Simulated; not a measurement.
**Question.** AlAs (wurtzite, P6_3mc) is relaxed with the unnamed program at the PBEsol level (PAW). What lattice parameters of the conventional cell result?

**Answer.** a = 4.004 Å, c = 6.579 Å.

**Question.** Give the free coordinates with the occupied sites.

**Answer.** In one choice of origin and axes:

```
atom  site  symmetry       x       y       z
----  ----  --------  ------  ------  ------
Al      2b       3m.  0.3333  0.6667  0.0007
As      2b       3m.  0.3333  0.6667  0.3753
```

**Question.** Is it a metal or does it have a gap at this level?

**Answer.** A gap of 1.62 eV, indirect.

The first step of the workflow began from a Materials Project structure, measured or hypothetical; the Crystallography Open Database copy checked does not list it. It is not the phase usual at ambient conditions (space group No. 216). The cell was relaxed with PBEsol under the symmetry of its start; its stability against distortions is not shown here. Spin–orbit coupling is left out wherever it is not named.

Potentials: the later of the program's two PAW sets.
